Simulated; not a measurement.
An input:

Input:
```yaml
crystal:
  lattice:
    - [2.8402140555, 0.0, 0.0]
    - [0.0, 2.8402140555, 0.0]
    - [0.0, 0.0, 3.8572160873]
  atoms:
    - { symbol: Ir, position: [0.0, 0.0, 0.0] }
    - { symbol: Nb, position: [0.5, 0.5, 0.5] }
kpoints:
  mp_grid: { grid: [14, 14, 11] }
  band_path:
    path:
      - [[0.0, 0.0, 0.0], [0.0, 0.5, 0.0], [0.5, 0.5, 0.0], [0.0, 0.0, 0.0], [0.0, 0.0, 0.5], [0.0, 0.5, 0.5], [0.5, 0.5, 0.5], [0.0, 0.0, 0.5]]  # Γ-X-M-Γ-Z-R-A-Z
      - [[0.0, 0.5, 0.0], [0.0, 0.5, 0.5]]  # X-R
      - [[0.5, 0.5, 0.0], [0.5, 0.5, 0.5]]  # M-A
    npoints: 12
basis: { xc_grid: 2 }
hamiltonian:
  xc: pbesol
  pseudopotentials: { kind: paw }
scf:
  n_extra_bands: 8
  convergence: { dr2_threshold: 0.0000000001 }
  occupations: { method: gaussian, width: 0.1 }
checkpoint: { write: metal.run }
output:
  forces: true
  stress: true
  eigenvalues: true
  cutoff_correction: 700 eV
  dos:
    e_range: [-15.0, 12.0]
    de: 0.05
    nscf_kmesh: { grid: [22, 22, 16] }
    projected: { site_lists: { cell: [Ir, Nb] } }
```

Question: How many symmetry operations and irreducible k-points will the run report?

Answer: 16 operations, 216 of 2156 k-points.

Question: With a cutoff of 420 eV, how many plane waves at Γ?

Answer: 617.

It took about 18 core-seconds (a rough figure) on shared server cores.

Space group P4/mmm (L1₀ or tetragonal B2). The workflow started from an entry of the Crystallography Open Database (COD). Its standing as an ambient phase is unchecked. The PBEsol relaxation kept the symmetry of its start; its stability against distortions is not shown here. The run is not spin-polarised. Scalar-relativistic: spin–orbit coupling is off unless named, which matters more the heavier the elements.

Potentials: the later of the program's two PAW sets.

The program is a plane-wave DFT code.
